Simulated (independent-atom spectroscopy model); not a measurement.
Model calculation of the specular X-ray reflectivity by Parratt recursion with Névot-Croce roughness and Henke factors; no beam divergence or background; θ is the grazing angle of incidence, not 2θ. Photon energy 10000 eV (λ = 1.2398 Å).

**Question.** A film of Hf lies on Al₂O₃ (density 3.95 g/cm³, roughness 0.39 nm). What thickness, density and surface roughness give this curve?

```csv
θ (°),log₁₀ R
0.09,-0.04
0.13,-0.06
0.17,-0.09
0.21,-0.12
0.25,-0.17
0.29,-0.25
0.33,-0.45
0.37,-1.01
0.41,-1.32
0.45,-1.37
0.49,-1.91
0.53,-2.44
0.57,-2.10
0.61,-2.17
0.65,-2.71
0.69,-3.59
0.73,-2.88
0.77,-2.77
0.81,-3.10
0.85,-4.27
0.89,-3.89
0.93,-3.39
0.97,-3.45
1.01,-3.96
1.05,-5.19
1.09,-4.17
1.13,-3.92
1.17,-4.08
1.21,-4.60
1.25,-4.90
1.29,-4.51
1.33,-4.43
1.37,-4.61
1.41,-4.95
1.45,-5.02
1.49,-4.88
1.53,-4.88
1.57,-5.04
1.61,-5.22
1.65,-5.26
```

**Answer.** The curve was made with thickness 17.9 nm, density 11.37 g/cm³ and roughness 0.95 nm. In a fit the fringe spacing fixes the thickness, the fringe contrast, and the critical angle where the film's is the higher one, the density, and the decay at high angle the roughness. Three successive clear minima on this grid, from 1.05° to 1.45°, give λ/(2Δsin θ) ≈ 18 nm without a refraction correction.
